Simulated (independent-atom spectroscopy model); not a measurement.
**PrFe₂Si₂: calculated X-ray and electron spectroscopy data**

Density 6.326 g/cm³ (from a cell in the Crystallography Open Database); formula mass 309 g/mol; mass fractions Pr 45.6 %, Fe 36.2 %, Si 18.2 %.

**Photoelectron survey.** Simulated without chemical shifts from Dirac-Slater cross sections, dipole angular factors and TPP-2M paths; analyser transmission is flat. The TPP-2M gap parameter is set to 0, which shortens the paths if the solid is an insulator. At this photon energy non-dipole terms are ignored and TPP-2M is extrapolated. Listed are full shells bound by more than 14 eV, with kinetic energy above 150 eV and area above 1 % of the strongest (a doublet is listed only if both partners pass the cuts on binding and kinetic energy, and then whole if its stronger partner passes 1 %); Auger lines and the 2s levels of N, O and F are left out, and shallow levels are bands in real solids.

Conditions: photon energy 5414.7 eV, 45° between source and analyser.

Peaks as binding energy (eV) (assignment, relative intensity): 22.3 (Pr 5p, 5.7), 37.4 (Pr 5s, 2.4), 52.7 (Fe 3p, 10.2), 91.3 (Fe 3s, 10.2), 99.2 (Si 2p3/2, 1.7), 99.8 (Si 2p1/2, 0.86), 115.1 (Pr 4d, 24.3), 149.7 (Si 2s, 8.1), 217.6 (Pr 4p3/2, 24.8), 236.3 (Pr 4p1/2, 14.0), 304.5 (Pr 4s, 13.1), 706.8 (Fe 2p3/2, 48.0), 719.9 (Fe 2p1/2, 25.6), 844.6 (Fe 2s, 62.5), 928.8 (Pr 3d5/2, 69.4), 948.3 (Pr 3d3/2, 49.5), 1242.0 (Pr 3p3/2, 100.0), 1337.0 (Pr 3p1/2, 54.7), 1511.0 (Pr 3s, 43.5), 1839.0 (Si 1s, 96.5).

**Photon attenuation.** Mixture-rule values, computed from tabulated elemental coefficients (Elam et al. 2002): photoabsorption, coherent and incoherent scattering.

| hν (keV) | μ/ρ (cm²/g) | half-value layer (mm) | photo (%) | coherent (%) | incoherent (%) |
| --- | --- | --- | --- | --- | --- |
| 8.048 | 297.9 | 0.00368 | 99.1 | 0.8 | 0.0 |
| 15 | 57.20 | 0.0192 | 97.6 | 2.3 | 0.2 |
| 17.48 | 37.76 | 0.0290 | 96.9 | 2.9 | 0.3 |
| 19.1 | 29.68 | 0.0369 | 96.4 | 3.3 | 0.4 |
| 20 | 26.19 | 0.0418 | 96.1 | 3.5 | 0.4 |
| 29.5 | 9.064 | 0.121 | 92.8 | 5.9 | 1.3 |
| 30 | 8.660 | 0.127 | 92.6 | 6.1 | 1.4 |
| 30.6 | 8.204 | 0.134 | 92.3 | 6.2 | 1.4 |
| 59.54 | 5.149 | 0.213 | 94.0 | 3.5 | 2.5 |
| 661.7 | 0.07826 | 14.0 | 9.0 | 2.7 | 88.2 |

**X-ray optical constants.** Computed refractive index n = 1 − δ + iβ (Henke tables, independent atoms, no near-edge structure). The attenuation length counts photoabsorption alone, and no critical angle is given where β exceeds 0.3 δ.

```tsv
hν (eV)	δ	β	attenuation length (μm)	critical angle (°)
183.3	1.943e-02	1.041e-02	0.0517	–
403	4.438e-03	1.409e-03	0.174	–
587	2.038e-03	4.792e-04	0.351	3.66
2984.3	1.283e-04	1.798e-05	1.84	0.918
4780	4.895e-05	3.299e-06	6.26	0.567
5414.7	3.742e-05	2.099e-06	8.68	0.496
6930.3	2.231e-05	2.656e-06	5.36	0.383
9251.7	1.370e-05	1.407e-06	7.58	0.300
```

The total electron density is 1.71 per Å³.

**Electron mean free paths.** Calculated: TPP-2M for λ, Dirac partial waves of free atoms for elastic scattering, and the effective attenuation length L = λ(1 − 0.738 ω), ω being the single-scattering albedo. The TPP-2M gap parameter is set to 0, which shortens the paths if the solid is an insulator. Both formulas are extrapolated above 2 keV.

TPP-2M valence count per formula unit: 33; free-electron plasmon energy 23.7 eV.

```csv
energy (eV),inelastic λ (nm),elastic (nm),transport (nm),albedo,attenuation length (nm)
200,0.633,0.340,1.07,0.372,0.459
320,0.827,0.433,1.56,0.346,0.616
500,1.11,0.549,2.40,0.316,0.849
569,1.21,0.589,2.77,0.304,0.940
700,1.40,0.661,3.49,0.287,1.11
1400,2.36,0.992,8.27,0.222,1.98
2000,3.13,1.23,13.4,0.190,2.69
3000,4.33,1.60,23.7,0.155,3.84
```
